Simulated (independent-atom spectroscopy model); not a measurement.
## GePbS₃: ion backscattering

Material: GePbS₃, density 4.825 g/cm³ (from a DFT-relaxed cell). Simulated ion backscattering from a thin film (Rutherford cross sections with L'Ecuyer screening, mean atomic weights, no energy loss or resonances); ideal resolution, and atoms about as light as the ion give no peak.

Conditions: 0.2 MeV ¹H ions, scattering angle 160°.

```tsv
energy (keV)	assignment	relative intensity	kinematic factor	cross section (b/sr)
177.0	S	12.4	0.8852	8.71
189.5	Ge	16.3	0.9476	34.4
196.3	Pb	100.0	0.9813	211
```

Task: How do the shares of the listed intensity compare with the atomic fractions?

Result: Pb: 77.7 % of the intensity, 20.0 % of the atoms; Ge: 12.6 % of the intensity, 20.0 % of the atoms; S: 9.6 % of the intensity, 60.0 % of the atoms. The Rutherford cross section grows roughly as Z².
